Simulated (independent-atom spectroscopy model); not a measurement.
## X-ray reflectivity of PbS / Si

Model calculation of the specular X-ray reflectivity by Parratt recursion with Névot-Croce roughness and Henke factors; no beam divergence or background; θ is the grazing angle of incidence, not 2θ. Photon energy 6930.3 eV; layers from the top.

```
layer  density (g/cm³)  thickness (nm)  roughness of its top (nm)
  PbS             6.64            4.11                       0.35
   Si             2.33       substrate                       0.36
```

(θ (°), log₁₀ R): (0.100, -0.03), (0.150, -0.05), (0.200, -0.08), (0.250, -0.14), (0.300, -0.53), (0.350, -0.74), (0.400, -0.91), (0.450, -1.06), (0.500, -1.20), (0.550, -1.33), (0.600, -1.47), (0.650, -1.60), (0.700, -1.74), (0.750, -1.88), (0.800, -2.02), (0.850, -2.18), (0.900, -2.34), (0.950, -2.51), (1.000, -2.69), (1.050, -2.89), (1.100, -3.11), (1.150, -3.34), (1.200, -3.60), (1.250, -3.86), (1.300, -4.06), (1.350, -4.13), (1.400, -4.07), (1.450, -3.97), (1.500, -3.88), (1.550, -3.81), (1.600, -3.77), (1.650, -3.74), (1.700, -3.74), (1.750, -3.74), (1.800, -3.77), (1.850, -3.81), (1.900, -3.85), (1.950, -3.92), (2.000, -3.99), (2.050, -4.08), (2.100, -4.18), (2.150, -4.29), (2.200, -4.42), (2.250, -4.57), (2.300, -4.73), (2.350, -4.92), (2.400, -5.13), (2.450, -5.35), (2.500, -5.54), (2.550, -5.63), (2.600, -5.60), (2.650, -5.50), (2.700, -5.40), (2.750, -5.31), (2.800, -5.24), (2.850, -5.19), (2.900, -5.16), (2.950, -5.15), (3.000, -5.16), (3.050, -5.18)

The reflectivity stays below one half from 0.3° on. Away from its ends the grid shows 2 minima deeper than 0.02 in log₁₀ R, and log₁₀ R is -5.2 at 3.05°.
